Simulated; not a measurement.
Is this Zn2N stable against decomposition?

All numbers below come from DFT PBE, scalar-relativistic, plane waves, PAW. Settings: cutoff 420 eV, Γ-centred meshes spaced at most about 0.3 Å⁻¹, and about 0.25 Å⁻¹ or finer for metals (2π included), Gaussian smearing. No spin polarisation.

The zero of energy is the elements' standard structures at the same level (N₂ as a molecule); no fitted shifts are applied.

All energies are static (0 K, no zero-point motion). An odd number of electrons in the primitive cell allows no gap without spin; a larger cell or a magnetic state could open one.

The competitors are the elements and 1 reference phase of this chemical system (from databases or known types: Zn3N2), relaxed at the same level; other known phases may be missing.

The candidate was reached from: Te2Mo type (P-6m2).

```cif
data_structure
_symmetry_space_group_name_H-M 'P 1'
_symmetry_Int_Tables_number 1
_cell_length_a 3.0710
_cell_length_b 3.0710
_cell_length_c 4.9170
_cell_angle_alpha 90.000
_cell_angle_beta 90.000
_cell_angle_gamma 120.000
_cell_volume 40.16
loop_
_atom_site_label
_atom_site_type_symbol
_atom_site_fract_x
_atom_site_fract_y
_atom_site_fract_z
_atom_site_occupancy
Zn1 Zn 0.33333 0.66667 0.75406 1
Zn2 Zn 0.33333 0.66667 0.24594 1
N1 N 0.00000 0.00000 0.00000 1
```

Question: Into what would it decompose?

Answer: Its formation energy is 0.541 eV/atom. The lowest competing mixture at this composition is this:

```
 phase  space group   source  share of atoms  ΔE_f (eV/atom)
    Zn            -  element          0.6667         -0.0039
N₂ gas            -  element          0.3333           0.000
```

The lowest database cell of Zn (-0.0039) lies slightly below the reference, hence the non-zero entry.

The mixture lies at -0.003 eV/atom, and the candidate lies 0.54 eV/atom above it. The candidate matches no cell in the subsets of the Crystallography Open Database and the Materials Project at hand. Such a cell could exist only far from equilibrium.
